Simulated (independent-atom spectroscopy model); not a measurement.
Model calculation of the angle-resolved photoelectron peak ratio of a uniform film on a substrate, with effective attenuation lengths from TPP-2M inelastic mean free paths (nominal band gaps) corrected for elastic scattering by the single-scattering albedo, Dirac-Hartree-Slater cross sections, magic-angle geometry in the dipole approximation. Angles are from the surface normal. Film V (5.64 g/cm³) on GaN (6.15 g/cm³), photon energy 1486.7 eV, peaks V 2p3/2 (film) and Ga 2p3/2 (substrate).

Attenuation lengths: 1.54 nm for the film peak in the film, 0.692 nm for the substrate peak in the film and 0.707 nm in the substrate.

Question: The model is R = R∞·[1 − exp(−d/(L_f cos θ))]/exp(−d/(L_s cos θ)), with L_f and L_s the lengths of the film and substrate peaks in the film, and R∞ = 0.9544 the ratio of the two bulk signals. How thick is the film?

```
emission angle (°)  film/substrate ratio
                 0                  2.93
                10                  3.04
                20                  3.41
                30                  4.20
                40                  5.87
                45                  7.41
                50                  9.96
                55                  14.6
```

Answer: d = 1.2 nm. At normal emission 1 − exp(−d/L_f) = 0.542 and exp(−d/L_s) = 0.177, which gives R ≈ 2.93.
